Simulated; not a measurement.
CaO:
```xyz
4
Lattice="3.9842 0.0000 0.0000 -1.9921 3.4504 0.0000 0.0000 0.0000 4.7706" Properties=species:S:1:pos:R:3 pbc="T T T"
Ca     0.0000     2.3003     3.5780
Ca     1.9921     1.1501     1.1927
O      0.0000     2.3003     1.1927
O      1.9921     1.1501     3.5780
```

Relaxed with HSE06. Special points in fractions of this cell's reciprocal vectors: Γ (0.000, 0.000, 0.000); M (0.500, 0.000, 0.000); K (0.333, 0.333, 0.000); A (0.000, 0.000, 0.500); L (0.500, 0.000, 0.500); H (0.333, 0.333, 0.500).

List the band energies nearest the valence-band maximum at these points for HSE06 in a plane-wave PAW code.

In eV from the valence-band maximum; about four levels below and three above (degenerate sets whole), none deeper than 8.9 eV; points with the same levels are listed once.

| k | below | above |
|---|---|---|
| Γ | -1.21 -1.18 -1.18 0.00 | 4.57 8.11 8.11 |
| M | -0.92 -0.91 -0.62 -0.39 | 6.26 6.98 7.11 |
| K | -1.24 -1.24 -0.77 -0.77 -0.29 | 5.60 5.72 9.23 |
| A | -1.34 -1.34 -1.34 -1.34 | 6.48 6.48 9.94 9.94 9.94 9.94 |
| L | -1.10 -1.10 -0.80 -0.80 | 6.98 6.98 9.39 9.39 |
| H | -0.97 -0.97 -0.95 -0.95 | 6.38 6.38 9.54 9.54 |

Space group P6_3/mmc. The first step of the workflow began from a Materials Project structure, measured or hypothetical; the Crystallography Open Database copy checked does not list it. It is not the phase usual at ambient conditions (space group No. 225). The HSE06 relaxation kept the symmetry of its start; whether a distortion lowers the energy is not shown. The hybrid was solved on a coarse mesh, the path and, where they were found, the r²SCAN edge points; its band edges are the extreme levels among these.

Potentials: the later of the program's two PAW sets.
